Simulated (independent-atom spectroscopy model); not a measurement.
Calculated: angle-resolved photoelectron peak ratio of a uniform film on a substrate, with effective attenuation lengths from TPP-2M inelastic mean free paths (nominal band gaps) corrected for elastic scattering by the single-scattering albedo, Dirac-Hartree-Slater cross sections, magic-angle geometry in the dipole approximation. Angles are from the surface normal. Film Ti (4.53 g/cm³) on SiO₂ (2.2 g/cm³), photon energy 1486.7 eV, peaks Ti 2p3/2 (film) and O 1s (substrate).

Attenuation lengths: 1.82 nm for the film peak in the film, 1.70 nm for the substrate peak in the film and 2.59 nm in the substrate.

Problem. The model is R = R∞·[1 − exp(−d/(L_f cos θ))]/exp(−d/(L_s cos θ)), with L_f and L_s the lengths of the film and substrate peaks in the film, and R∞ = 1.587 the ratio of the two bulk signals. How thick is the film?

| emission angle (°) | film/substrate ratio |
| --- | --- |
| 0 | 89.3 |
| 10 | 95.2 |
| 20 | 116 |
| 30 | 169 |

Solution. d = 6.9 nm. At normal emission 1 − exp(−d/L_f) = 0.977 and exp(−d/L_s) = 0.0174, which gives R ≈ 89.3.
